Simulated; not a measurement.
input.yaml

```yaml
crystal:
  lattice:
    - [4.362464641, 0.0, 0.0]
    - [0.0, 4.362464641, 0.0]
    - [0.0, 0.0, 6.437852665]
  atoms:
    - { symbol: Ag, position: [0.0, 0.0, 0.0] }
    - { symbol: Bi, position: [0.5, 0.5, 0.5] }
    - { symbol: Te, position: [0.5, 0.5, 0.0] }
    - { symbol: Se, position: [0.0, 0.0, 0.5] }
basis:
  ecutwfc: 420
kpoints:
  mp_grid: { grid: [10, 10, 8] }
hamiltonian:
  xc: pbe
scf:
  occupations: { method: gaussian, width: 0.1 }
output:
  forces: true
  stress: true
  eigenvalues: true
```

Run as
```bash
dft run input.yaml --threads 1 --pin off --max-ram 1331MiB --backend cpu --events-out ev --progress --plain --runs-dir out
```

Level of theory: DFT PBE, scalar-relativistic, plane waves, PAW.

Abridged output (final results; tables in files aren't shown):

```
SCF 1 converged in 6 iterations: F = -32436.504258 eV  dr2 = 6.27e-9
SCF converged after 6 iterations
Free energy (F): -32436.504258 eV
Harris-Foulkes:  -32436.504258 eV  (|F-HF|=1.07e-9)
Internal energy: -32436.496255 eV  (E = F + TS)
E sigma→0 (E₀):  -32436.500257 eV
Entropy (-TS):   -0.008003 eV (-2.001 meV/atom)
Fermi energy:    8.689844 eV
--- Per-component energies (eV) ---
  E_band       = -1140.516768
  E_kinetic    = 1121.787008
  E_local      = -8367.930558  (includes V_loc(G=0)·N_el)
  E_nonlocal   = -262.090660
  E_hartree    = 3903.323057
  E_xc         = -560.775435
  E_vxc        = -576.000736  (∫ρ·V_xc dr)
  E_paw        = -21141.144057  (= ΣΔE_a)
  E_vpaw       = -862.923448  (= ΣTr[D̂ρ^β])
  E_aug_tail   = -0.000888  (compensation charges beyond the density's cutoff)
  E_ewald      = -7129.664722
  E_smearing   = -0.008003  (= −TS)
--- Forces (eV/Å), atoms counted from 1 ---
  atom   1  Ag     0.00000000     0.00000000     0.00000000
  atom   2  Bi     0.00000000     0.00000000     0.00000000
  atom   3  Te     0.00000000     0.00000000     0.00000000
  atom   4  Se     0.00000000     0.00000000     0.00000000
--- Stress (GPa, compression-positive) ---
       -4.907065       0.000000       0.000000
        0.000000      -4.907065       0.000000
        0.000000       0.000000      -3.259850
  P = ⅓ Tr σ = -4.3580 GPa (-43.580 kbar)
--- Band table (eV; the first three rows and the last of 105) ---
  k-point 0: bands = ["-82.2703", "-45.7984", "-45.7984", "-45.7237", "-38.9524", "-38.9509", "-38.8620", "-38.8620", "-38.8334", "-27.8178", "-27.7972", "-27.7972", "-27.7477", "-27.7471", "-14.7459", "-14.7311", "-14.7130", "-14.7045", "-14.7045", "-4.8624", "-2.2351", "-0.5122", "4.0787", "5.0986", "5.1834", "5.3896", "5.3896", "5.4167", "5.4167", "5.4833", "7.5200", "7.8297", "7.8297", "9.5452", "12.0138", "12.0138", "12.5414", "12.5736", "15.4471", "15.4471"]
  k-point 1: bands = ["-82.2703", "-45.7984", "-45.7984", "-45.7237", "-38.9524", "-38.9509", "-38.8620", "-38.8620", "-38.8333", "-27.8178", "-27.7972", "-27.7972", "-27.7477", "-27.7471", "-14.7459", "-14.7311", "-14.7130", "-14.7045", "-14.7045", "-4.8514", "-2.2368", "-0.5875", "4.2458", "5.0988", "5.1834", "5.2868", "5.2868", "5.4878", "5.5382", "5.5382", "7.4774", "7.8028", "7.8028", "9.7621", "11.9477", "11.9813", "11.9813", "12.5942", "15.4591", "15.5994"]
  k-point 2: bands = ["-82.2703", "-45.7984", "-45.7984", "-45.7237", "-38.9524", "-38.9509", "-38.8620", "-38.8620", "-38.8333", "-27.8178", "-27.7972", "-27.7972", "-27.7477", "-27.7471", "-14.7459", "-14.7311", "-14.7131", "-14.7046", "-14.7046", "-4.8239", "-2.2422", "-0.7540", "4.5652", "5.0994", "5.1835", "5.2000", "5.2000", "5.6504", "5.6728", "5.6728", "7.3971", "7.7350", "7.7350", "10.2013", "10.8687", "11.9120", "11.9120", "12.6480", "15.0264", "15.3640"]
  k-point 104: bands = ["-82.2703", "-45.7986", "-45.7986", "-45.7237", "-38.9524", "-38.9507", "-38.8620", "-38.8620", "-38.8333", "-27.8171", "-27.7975", "-27.7975", "-27.7482", "-27.7454", "-14.7484", "-14.7262", "-14.7075", "-14.7075", "-14.7023", "-3.5899", "-2.0891", "-1.7631", "3.8046", "3.8046", "4.9894", "5.4470", "5.4470", "5.4556", "5.5736", "5.9384", "5.9384", "6.6981", "7.9080", "8.9026", "10.8185", "12.7199", "12.7199", "14.0332", "14.5880", "14.5880"]
```

Self-consistency was reached.

Spin–orbit coupling is left out, which can shift energies with elements as heavy as these.

Time and hardware: the PBE single point behind this (4 atoms in its input) took 30 s of wall time on one thread (processor not recorded). The program was a development build.
